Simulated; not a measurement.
All numbers below come from DFT PBE, scalar-relativistic, plane waves, PAW. All cells share a 420 eV cutoff and Γ-centred k meshes spaced at most about 0.3 Å⁻¹ (about 0.25 or finer for metals, 2π included). No spin polarisation in the final relaxations.

All energies are static (0 K, no zero-point motion).

Two relaxed structures of BMoN₃:

1.

```xyz
5
Lattice="2.3854 1.3772 1.9927 -2.3854 1.3772 1.9927 0.0000 -2.7544 1.9927" Properties=species:S:1:pos:R:3 pbc="T T T"
B     0.0000    0.0000    2.9891
Mo    0.0000    0.0000    0.0000
N     0.3130    1.3772    1.9927
N    -1.3492   -0.4176    1.9927
N     1.0362   -0.9596    1.9927
```

2.

```xyz
5
Lattice="3.3678 0.0000 0.0000 0.0000 3.3678 0.0000 0.0000 0.0000 3.3678" Properties=species:S:1:pos:R:3 pbc="T T T"
B     1.6839    1.6839    1.6839
Mo    0.0000    0.0000    0.0000
N     0.0000    1.6839    1.6839
N     1.6839    0.0000    1.6839
N     1.6839    1.6839    0.0000
```

Question: Which form is favoured at zero pressure, and by what margin per atom?

Answer: Cell 1 is lower, by 137 meV/atom. Cell 1 has space group R32 (No. 155), 7.9 Å³/atom and no gap on its mesh; cell 2 has the cubic perovskite type, space group Pm-3m (No. 221), 7.6 Å³/atom and no gap. Counting B or N atoms around Mo (for each partner element, those within 1.25 times its shortest distance or 1.15 times the sum of covalent radii, where it is the nearest in units of that sum or under 1.3; a plus sign parts groups by distance over the sum of covalent radii), cell 1 has Mo 3+6+8 and cell 2 has Mo 12+8. Even the lower one lies +0.96 eV/atom against the reference forms of the elements (uncorrected), so neither is stable at this level. In cell 1, B has 6 N at 1.73 Å; around Mo lie 3 N at 2.07 Å, 6 N at 2.44 Å, 3 N at 2.70 Å and 8 B at 2.93–2.99 Å; around N lie 2 B at 1.73 Å, 1 Mo at 2.07 Å, 2 N at 2.16 Å, 2 Mo at 2.44 Å and 4 N at 2.45 Å. In cell 2, B has 6 N at 1.68 Å; Mo has 12 N at 2.38 Å and 8 B at 2.92 Å; around N lie 2 B at 1.68 Å, 4 Mo at 2.38 Å and 8 N at 2.38 Å. Both come from invented guesses. A third cell relaxed alike, in Amm2, lies 1.21 eV/atom below the lower of the two; the R32 cell fell into it when its atoms were moved at random.

Cells relaxed within their symmetry can be saddle points.

Timing: 3 of the runs behind this (PBE cell relaxation; inputs of 5 atoms) took 38 s to 7.4 min of wall time each, on one thread of AMD EPYC (Zen 3). Launch command: `dft run input.yaml --threads 1 --pin off --max-ram 2560MiB --backend cpu --events-out ev --progress --plain --runs-dir out`. The hosts were shared with other jobs. The program was a development build.
